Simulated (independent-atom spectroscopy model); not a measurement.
# Photoelectron survey of CuAsS

Material: CuAsS, density 4.877 g/cm³ (from a cell in the Crystallography Open Database). Simulated survey. Each area is atoms × Dirac-Hartree-Slater cross section × dipole angular factor (unpolarised light) × TPP-2M mean free path, with flat transmission and tabulated elemental binding energies, so there are no chemical shifts. The TPP-2M gap parameter is set to 0, which shortens the paths if the solid is an insulator. At this photon energy non-dipole terms are ignored and TPP-2M is extrapolated. Listed are full shells bound by more than 14 eV, with kinetic energy above 150 eV and area above 1 % of the strongest (a doublet is listed only if both partners pass the cuts on binding and kinetic energy, and then whole if its stronger partner passes 1 %); Auger lines and the 2s levels of N, O and F are left out, and shallow levels are bands in real solids.

Conditions: photon energy 9251.7 eV, 54.7° between source and analyser.

```csv
binding energy (eV),assignment,relative intensity
75.1,Cu 3p3/2,4.7
77.3,Cu 3p1/2,2.6
122.5,Cu 3s,10.8
141.2,As 3p3/2,9.8
146.2,As 3p1/2,5.4
162.5,S 2p3/2,1.1
163.6,S 2p1/2,0.60
204.7,As 3s,17.0
230.9,S 2s,8.5
932.7,Cu 2p3/2,33.9
952.3,Cu 2p1/2,18.5
1096.7,Cu 2s,67.9
1323.6,As 2p3/2,63.5
1359.1,As 2p1/2,35.1
1527.0,As 2s,96.3
2472.0,S 1s,100.0
8979.0,Cu 1s,69.4
```

Q: How do the shares of the listed intensity compare with the atomic fractions?

A: As: 41.6 % of the intensity, 33.3 % of the atoms; Cu: 38.1 % of the intensity, 33.3 % of the atoms; S: 20.2 % of the intensity, 33.3 % of the atoms. Subshell cross sections and mean free paths differ from peak to peak.
